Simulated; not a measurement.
Q: Li3Sb in space group Fm-3m (No. 225; Li on 4b, Li on 8c, Sb on 4a) is relaxed with plane-wave PAW r²SCAN. What lattice parameters of the conventional cell result?

A: a = 6.545 Å.

Q: Is it a metal or does it have a gap at this level?

A: A gap of 1.10 eV, indirect.

The workflow started from a Materials Project entry (that database holds measured and hypothetical structures alike); the Crystallography Open Database files this formula in space group No. 225, but the cells were not matched. Whether it is the stable phase at ambient conditions was not checked. The r²SCAN relaxation kept the symmetry of its start; whether a distortion lowers the energy is not shown. Scalar-relativistic: spin–orbit coupling is off unless named, which matters more the heavier the elements.

Potentials: the later of the program's two PAW sets.
